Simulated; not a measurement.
RbI:
Space group Fm-3m (No. 225); a = b = c = 7.1046 Å, α = β = γ = 90.00°

| atom | site | symmetry | x | y | z |
|---|---|---|---|---|---|
| Rb | 4a | m-3m | 0.0000 | 0.0000 | 0.0000 |
| I | 4b | m-3m | 0.5000 | 0.5000 | 0.5000 |
(The calculation used a cell of 2 atoms; values per cell refer to that cell.)

Relaxed with LDA.

**Question.** Give the optical modes at the zone centre with their infrared and Raman activity from DFPT, LDA (plane waves, PAW).

**Answer.** Transverse frequencies, without the LO–TO term; a row sums one degenerate level.

| ω (cm⁻¹) | degeneracy | IR ((D/Å)²/amu) | Raman (Å⁴/amu) | activity | symmetry |
|---|---|---|---|---|---|
| 85 | 3 | 1.74 | 0 | IR | T1u |

**Question.** How high does the top mode go among those that the LO–TO term moves?

**Answer.** 109 cm⁻¹ for q along x.

The cell was relaxed with LDA under the symmetry of its start; phonons on a q-mesh show no instability. Scalar-relativistic: spin–orbit coupling is off unless named, which matters more the heavier the elements.

Potentials: the later of the program's two PAW sets.
